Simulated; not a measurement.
Input:

Input:
```yaml
crystal:
  lattice:
    - [5.2009383101, 0.0, 0.0]
    - [-2.6004691551, 4.5041447001, 0.0]
    - [0.0, 0.0, 4.7363313474]
  atoms:
    - { symbol: W, position: [0.6679907853, 0.6679907853, 0.2477888724] }
    - { symbol: W, position: [0.3320092147, 0.3320092147, 0.7522111276] }
    - { symbol: W, position: [0.3320092147, 0.0, 0.2477888724] }
    - { symbol: W, position: [0.6679907853, 0.0, 0.7522111276] }
    - { symbol: W, position: [0.0, 0.3320092147, 0.2477888724] }
    - { symbol: W, position: [0.0, 0.6679907853, 0.7522111276] }
    - { symbol: C, position: [0.0, 0.0, 0.0] }
    - { symbol: C, position: [0.6666666667, 0.3333333333, 0.5] }
    - { symbol: C, position: [0.3333333333, 0.6666666667, 0.5] }
kpoints:
  mp_grid: { grid: [9, 9, 9] }
  band_path:
    path:
      - [[0.0, 0.0, 0.0], [0.5, 0.0, 0.0], [0.3333333333, 0.3333333333, 0.0], [0.0, 0.0, 0.0], [0.0, 0.0, 0.5], [0.5, 0.0, 0.5], [0.3333333333, 0.3333333333, 0.5], [0.0, 0.0, 0.5]]  # Γ-M-K-Γ-A-L-H-A
      - [[0.5, 0.0, 0.5], [0.5, 0.0, 0.0]]  # L-M
      - [[0.3333333333, 0.3333333333, 0.5], [0.3333333333, 0.3333333333, 0.0], [0.3333333333, 0.3333333333, -0.5]]  # H-K-H_2
    npoints: 11
basis: { xc_grid: 2 }
hamiltonian:
  xc: pbesol
  pseudopotentials: { kind: paw }
scf:
  n_extra_bands: 18
  convergence: { dr2_threshold: 0.0000000001 }
  occupations: { method: gaussian, width: 0.05 }
checkpoint: { write: metal.run }
output:
  forces: true
  stress: true
  eigenvalues: true
  cutoff_correction: 700 eV
  dos:
    e_range: [-15.0, 12.0]
    de: 0.05
    nscf_kmesh: { grid: [14, 14, 13] }
    projected: { site_lists: { cell: [C, W] } }
```

Output (shortened):

```
Pseudopotential: W, paw, valence charge 14
Pseudopotential: C, paw, valence charge 4
Functional definition: PBEsol
Crystal: 9 atoms, lattice volume = 110.952 Å³
Basis set: ecut = 420 eV, 2133 PW (Γ), exchange–correlation on 72×72×64 points (8 copies of the dense FFT grid, shifted against one another)
Bands: 66, of which v1, the nominal top of the filled ones, is band 48 counted from 1 (47 counted from 0)
Symmetry: 12 space group operations
Space group: P-31m (ITA 162), of the structure as read, at distance tolerance 4.8e-5 Å
k-points: 88 of 729
SCF iter   1: F=—  HF=-62280.154977 eV  |F-HF|=—  |Δ(HF+E_count)|=         —  Δρ=7.00e-3  dr2=3.34e-2  ethr=1.77e-3  ⟨swp⟩=5.4  Hψ=21957  notcnv=0  defer=426
preconditioner: auto → Kerker (q_TF=auto, 2.663 Å⁻¹)
SCF iter   2: F=—  HF=-62280.151290 eV  |F-HF|=—  |Δ(HF+E_count)|=   3.69e-3  Δρ=3.90e-3  dr2=1.04e-2  ethr=3.47e-5  ⟨swp⟩=1.0  Hψ=6688  notcnv=0  defer=498
SCF iter   3: F=—  HF=-62280.149961 eV  |F-HF|=—  |Δ(HF+E_count)|=   1.33e-3  Δρ=3.85e-4  dr2=1.42e-4  ethr=1.08e-5  ⟨swp⟩=2.0  Hψ=6929  notcnv=0  defer=498
SCF iter   4: F=—  HF=-62280.149941 eV  |F-HF|=—  |Δ(HF+E_count)|=   2.03e-5  Δρ=6.44e-5  dr2=5.05e-6  ethr=1.48e-7  ⟨swp⟩=2.0  Hψ=6669  notcnv=0  defer=498
SCF iter   5: F=—  HF=-62280.149893 eV  |F-HF|=—  |Δ(HF+E_count)|=   4.76e-5  Δρ=1.75e-5  dr2=4.65e-7  ethr=5.26e-9  ⟨swp⟩=2.0  Hψ=6807  notcnv=0  defer=498
SCF iter   6: F=—  HF=-62280.149893 eV  |F-HF|=—  |Δ(HF+E_count)|=   1.13e-7  Δρ=3.16e-6  dr2=1.45e-8  ethr=4.84e-10  ⟨swp⟩=2.0  Hψ=6729  notcnv=0  defer=498
SCF iter   7: F=—  HF=-62280.149893 eV  |F-HF|=—  |Δ(HF+E_count)|=   2.90e-9  Δρ=6.21e-7  dr2=4.18e-10  ethr=1.51e-11  ⟨swp⟩=2.0  Hψ=7020  notcnv=0  defer=498
SCF iter   8: F=-62280.149893 eV  HF=-62280.149893 eV  |F-HF|=2.91e-11  |Δ(HF+E_count)|=  4.37e-11  Δρ=1.15e-7  dr2=1.12e-11  ethr=1.00e-12  ⟨swp⟩=10.9  Hψ=24804  notcnv=0
SCF 1 converged in 8 iterations: F = -62280.149893 eV  dr2 = 1.12e-11
NSCF: frozen V_eff on 113 k-points
NSCF: frozen V_eff on 264 k-points
SCF converged after 8 iterations
Free energy (F): -62280.149893 eV
Harris-Foulkes:  -62280.149893 eV  (|F-HF|=2.91e-11)
Internal energy: -62280.144080 eV  (E = F + TS)
E sigma→0 (E₀):  -62280.146987 eV
Entropy (-TS):   -0.005813 eV (-0.646 meV/atom)
Estimated correction to a cutoff of 700 eV: -0.018791 eV
Fermi energy:    21.713007 eV
--- Per-component energies (eV) ---
  E_band       = -462.082815
  E_kinetic    = 2985.958751
  E_local      = -3951.650807  (includes V_loc(G=0)·N_el)
  E_nonlocal   = 96.536245
  E_hartree    = 1404.345686
  E_xc         = -1740.663225
  E_vxc        = -1617.849255  (∫ρ·V_xc dr)
  E_paw        = -50902.397154  (= ΣΔE_a)
  E_vpaw       = -783.768647  (= ΣTr[D̂ρ^β])
  E_aug_tail   = -0.000380  (compensation charges beyond the density's cutoff)
  E_ewald      = -10173.667251
  E_core_change = 1.394055  (= ΣΔE_core)
  E_smearing   = -0.005813  (= −TS)
  E_closure    = 0.000000  (closes the sum)
  Σ components = -62280.149893   (vs F -62280.149893, Δ=0.00e0)
  [band-id]    e_kinetic+e_local+e_nonlocal+2·e_hartree+e_vxc+e_vpaw+e_augmentation_tail = -462.082721   (vs E_band -462.082815, Δ=9.47e-5)
--- Forces (eV/Å), atoms counted from 1 ---
  atom   1  W      0.00011304     0.00019579    -0.00169379
  atom   2  W     -0.00011304    -0.00019579     0.00169379
  atom   3  W     -0.00022608     0.00000000    -0.00169379
  atom   4  W      0.00022608     0.00000000     0.00169379
  atom   5  W      0.00011304    -0.00019579    -0.00169379
  atom   6  W     -0.00011304     0.00019579     0.00169379
  atom   7  C      0.00000000     0.00000000     0.00000000
  atom   8  C      0.00000000     0.00000000     0.00000000
  atom   9  C      0.00000000     0.00000000     0.00000000
  max |Σ_I F_I| component: 4.55e-18 eV/Å
--- Stress (GPa, compression-positive) ---
        0.006610       0.000000       0.000000
        0.000000       0.006610       0.000000
        0.000000       0.000000      -0.014781
  P = ⅓ Tr σ = -0.0005 GPa (-0.005 kbar)
--- Band table (eV; the first three rows and the last of 88) ---
  k-point 0: bands = ["-52.7831", "-52.7057", "-52.7022", "-52.7022", "-52.7006", "-52.7006", "-17.7254", "-17.3665", "-17.2480", "-17.2480", "-17.2316", "-17.2316", "-17.1796", "-17.0917", "-17.0518", "-17.0051", "-17.0051", "-16.9848", "-16.9848", …
  k-point 1: bands = ["-52.7808", "-52.7081", "-52.7022", "-52.7022", "-52.7006", "-52.7006", "-17.7025", "-17.3574", "-17.3326", "-17.3326", "-17.1671", "-17.1637", "-17.1637", "-17.1057", "-17.0615", "-17.0510", "-17.0510", "-16.9289", "-16.9289", …
  k-point 2: bands = ["-52.7741", "-52.7148", "-52.7023", "-52.7023", "-52.7005", "-52.7005", "-17.6371", "-17.4155", "-17.4155", "-17.3311", "-17.1746", "-17.1746", "-17.1506", "-17.1266", "-17.0892", "-17.0253", "-17.0253", "-16.8783", "-16.8783", …
  k-point 87: bands = ["-52.7384", "-52.7360", "-52.7360", "-52.6948", "-52.6947", "-52.6947", "-17.5782", "-17.3776", "-17.3776", "-17.2814", "-17.2814", "-17.2176", "-17.2176", "-17.1447", "-16.9997", "-16.9957", "-16.9005", "-16.9005", "-16.8510", …
```

Cost: roughly 90 core-seconds on shared cores.

The first step of the workflow began from a Materials Project structure, measured or hypothetical; the Crystallography Open Database copy checked does not list it. Its standing as an ambient phase is unchecked. The PBEsol relaxation kept the symmetry of its start; of distortions, only those at the zone centre were tested. The run is not spin-polarised. Scalar-relativistic: spin–orbit coupling is off unless named, which matters more the heavier the elements.

Potentials: the later of the program's two PAW sets.

The program is a plane-wave DFT code.
